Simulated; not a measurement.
101Ru nuclear quadrupole resonance in Ba₂RuN₃

Cell: a Materials Project structure (computed, not necessarily an observed phase), taken as it stands.

Space group Cmce (No. 64); a = 5.9978, b = 11.9331, c = 13.1372 Å.

| site | Wyckoff | site symmetry | x | y | z |
| --- | --- | --- | --- | --- | --- |
| Ba1 | 8f | m.. | 0.0000 | 0.5637 | 0.8629 |
| Ba5 | 8f | m.. | 0.0000 | 0.3605 | 0.5806 |
| Ru | 8f | m.. | 0.0000 | 0.7388 | 0.6646 |
| N13 | 8e | .2. | 0.2500 | 0.7610 | 0.7500 |
| N15 | 8f | m.. | 0.0000 | 0.5833 | 0.6293 |
| N19 | 8f | m.. | 0.0000 | 0.6618 | 0.0520 |

One atom of each set is listed; the run and its k-mesh use a cell of 24 atoms with edges of 6.68, 6.68, 13.14 Å.

All values are calculated (DFT, PBE, plane waves and PAW, scalar-relativistic, collinear spin, 420 eV cutoff, Γ-centred 6×6×3 k-points, Fermi–Dirac smearing 0.05 eV), not measured. Start moments as typed (μB): 2 on each Ru, none on the rest.

101Ru: I = 5/2, Q = 457.0 mb (year-2017 value). Static lattice, zero field.

Problem. At which frequencies do the 101Ru NQR lines lie?

Solution. For I = 5/2 and η = 0 the lines are 3|C_Q|/20 and twice that; η pulls their ratio below 2. At large η the states mix, and weaker lines appear at sums of the main ones; lines under 5 % of the strongest are left out.

```csv
site,atoms,V_zz (10²¹ V/m²),C_Q (MHz),η,line frequencies (MHz)
Ru,4,-6.03,-66.6,0.74,"14.8, 18.4, 33.2"
```

Problem. And for ⁹⁹Ru (I = 5/2, Q = 79.00 mb) on Ru?

Solution. C_Q scales with Q to -11.5 MHz, with lines at 2.55, 3.18, 5.73 MHz.

The largest force is 0.3 eV/Å, so the atoms aren't at the calculated equilibrium and relaxing them would move these values. With no gap above 0.1 eV, as in a metal, the gradients can converge slowly in k. Without spin–orbit coupling (the program notes it for Ru) the gradients can shift by some per cent, and by up to a factor of two, as the program warns. With these PAW files V_zz is typically within 2 to 3 % of all-electron values, but misses above 10 % occur on Ru. Semilocal functionals make gaps too small and can close them, so the real compound need not be a metal. The start moments die out, and the run ends without spin.

The run behind this (24 atoms in its input) needed 12 min (wall time) on 2 threads of Arm Neoverse N1, with a peak memory of 2.6 GiB. The command was `dft run input.yaml --threads 2 --pin off --max-ram 5120MiB --backend cpu --events-out ev --progress --plain --runs-dir out`. The host was shared with other jobs. The program was a development build.
